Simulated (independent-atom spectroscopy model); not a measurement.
# X-ray fluorescence of BiPbClO₂

Material: BiPbClO₂, density 8.242 g/cm³ (from a cell in the Crystallography Open Database). Simulated primary fluorescence of a thick homogeneous sample (Sherman equation, xraylib cascade cross sections); no secondary enhancement or detector response. Only a fixed set of main lines is modelled (Kα, Kβ; from Sc Lℓ, Lη, Lα, Lβ1-4,6,15, Lγ1-3; from Gd Mα and Mβ, which are rough), and Siegbahn partners within 80 eV are merged at their weighted mean. Lines under 1 keV or 0.3 % are left out.

Conditions: 59.54 keV photons, incidence 60°, take-off 40° from the surface.

```tsv
energy (keV)	assignment	relative intensity	depth (μm)
2.347	Pb Mα1,2	1.9	0.92
2.422	Bi Mα1,2	2.2	0.98
2.444	Pb Mβ	1.2	1.0
2.525	Bi Mβ	0.93	0.72
9.184	Pb Lℓ	3.6	5.2
9.419	Bi Lℓ	4.2	5.5
10.450	Pb Lα2	9.6	7.1
10.551	Pb Lα1	86.5	7.3
10.731	Bi Lα2	11.1	7.6
10.839	Bi Lα1	100.0	7.8
11.349	Pb Lη	1.7	8.7
11.712	Bi Lη	2.0	9.4
12.142	Pb Lβ6	1.8	10
12.307	Pb Lβ4	15.0	11
12.480	Bi Lβ6	2.1	11
12.614	Pb Lβ1	81.2	11
12.620	Pb Lβ2,15	28.6	11
12.691	Bi Lβ4	17.3	11
12.794	Pb Lβ3	18.0	12
12.976	Bi Lβ2,15	33.4	12
13.024	Bi Lβ1	96.1	12
13.211	Bi Lβ3	12.5	7.7
14.765	Pb Lγ1	10.8	7.3
15.097	Pb Lγ2	2.8	7.7
15.216	Pb Lγ3	2.9	6.7
15.248	Bi Lγ1	11.1	6.7
15.582	Bi Lγ2	2.8	7.1
15.709	Bi Lγ3	3.3	7.2
```

The depth is the 1/e sampling depth of each line in this geometry.

Q: How do the shares of the listed intensity compare with the atomic fractions?

A: Bi: 53.0 % of the intensity, 20.0 % of the atoms; Pb: 47.0 % of the intensity, 20.0 % of the atoms. Excitation, fluorescence yield and absorption in the matrix differ from line to line. No peak is listed for Cl, O (not excited, outside the range or under the cut).
